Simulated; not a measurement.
SiSe₂:
```cif
data_Se8Si4
_chemical_formula_sum 'Se8 Si4'
_space_group_name_H-M_alt 'Ibam'
_space_group_IT_number 72
_space_group_name_Hall '-I 2 2c'
_cell_length_a 6.07851
_cell_length_b 8.82421
_cell_length_c 5.80718
_cell_angle_alpha 90.000
_cell_angle_beta 90.000
_cell_angle_gamma 90.000
loop_
_space_group_symop_operation_xyz
  'x, y, z'
  '-x, -y, -z'
  '-x, -y, z'
  'x, y, -z'
  'x, -y, -z+1/2'
  '-x, y, z+1/2'
  '-x, y, -z+1/2'
  'x, -y, z+1/2'
  'x+1/2, y+1/2, z+1/2'
  '-x+1/2, -y+1/2, -z+1/2'
  '-x+1/2, -y+1/2, z+1/2'
  'x+1/2, y+1/2, -z+1/2'
  'x+1/2, -y+1/2, -z'
  '-x+1/2, y+1/2, z'
  '-x+1/2, y+1/2, -z'
  'x+1/2, -y+1/2, z'
loop_
_atom_site_label
_atom_site_type_symbol
_atom_site_symmetry_multiplicity
_atom_site_Wyckoff_symbol
_atom_site_fract_x
_atom_site_fract_y
_atom_site_fract_z
_atom_site_occupancy
Se1 Se 8 j 0.21538 0.13242 0.00000 1
Si1 Si 4 a 0.00000 0.00000 0.25000 1
```
(The calculation used a cell of 6 atoms; values per cell refer to that cell.)

Relaxed at zero pressure with DFT-LDA with PAW potentials.

Task: The volume is lowered by 6 % and shape and atoms relax at that volume. What pressure results, and how do the axes share the change?

Result: 1.1 GPa; a -3.2 %, b -2.2 %, c -0.7 %; the energy rises by 5 meV/atom.

Task: Give the new structure.

Result: 
Space group Ibam (No. 72); a = 5.885 Å, b = 8.630 Å, c = 5.765 Å, α = β = γ = 90.00°

| atom | site | symmetry | x | y | z |
|---|---|---|---|---|---|
| Se | 8j | ..m | 0.2253 | 0.1339 | 0.0000 |
| Si | 4a | 222 | 0.0000 | 0.0000 | 0.2500 |

The phase is kept; no other phase was compared at this pressure.

The LDA relaxation kept the symmetry of its start. A crystal of weakly bound chains computed without a dispersion correction: the cell and the soft elastic constants depend strongly on that.

Potentials: the later of the program's two PAW sets.
